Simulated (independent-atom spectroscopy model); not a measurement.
## Angle-resolved photoemission from 3.2 nm HfN on SiO₂

Model calculation of the angle-resolved photoelectron peak ratio of a uniform film on a substrate, with effective attenuation lengths from TPP-2M inelastic mean free paths (nominal band gaps) corrected for elastic scattering by the single-scattering albedo, Dirac-Hartree-Slater cross sections, magic-angle geometry in the dipole approximation. Angles are from the surface normal. Film HfN (12.32 g/cm³) on SiO₂ (2.2 g/cm³), photon energy 1253.6 eV, peaks Hf 4d5/2 (film) and O 1s (substrate).

Attenuation lengths: 1.31 nm for the film peak in the film, 1.00 nm for the substrate peak in the film and 2.05 nm in the substrate.

The ratio is R = R∞·[1 − exp(−d/(L_f cos θ))]/exp(−d/(L_s cos θ)), with L_f and L_s the first two lengths and R∞ = 1.469 the ratio of the bulk signals, which holds the third.

```csv
emission angle (°),film/substrate ratio
0,32.9
10,34.7
20,40.9
30,55.6
40,91.8
45,131
50,209
```
